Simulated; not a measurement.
NaF (rock salt, space group No. 225) at seven volumes, PBEsol in a plane-wave PAW code, scaled uniformly. One row is withheld.

```
V (Å³/atom)  P (GPa)  gap on the k-mesh (eV)
-----------  -------  ----------------------
11.286          5.68                    6.72
11.658             ?                       ?
12.030          1.57                    6.36
12.402         -0.01                    6.20
12.774         -1.35                    6.05
13.146         -2.48                    5.90
13.518         -3.44                    5.77
```

Problem. Fit the shown pressures and predict the withheld one.

Solution. P = (3/2)B₀(x^(7/2) − x^(5/2))[1 + (3/4)(B′ − 4)(x − 1)] with x = (V₀/V)^(2/3). Least squares on the six rows gives V₀ = 12.399 Å³/atom, B₀ = 48.6 GPa, B′ = 4.62. At V = 11.658, x = 1.0419 and P = 3.45 GPa. The run itself gave 3.45 GPa.

Problem. Do the same for the gap.

Solution. A parabola in y = ln(V/V₀) gives E_g = 6.20 + (-5.2)y + (3)y² eV; at y = -0.0616 that is 6.53 eV. The run gave 6.53 eV.

Space group Fm-3m (rock salt). The cell was relaxed with PBEsol under the symmetry of its start; of distortions, only those at the zone centre were tested.

Potentials: the later of the program's two PAW sets.
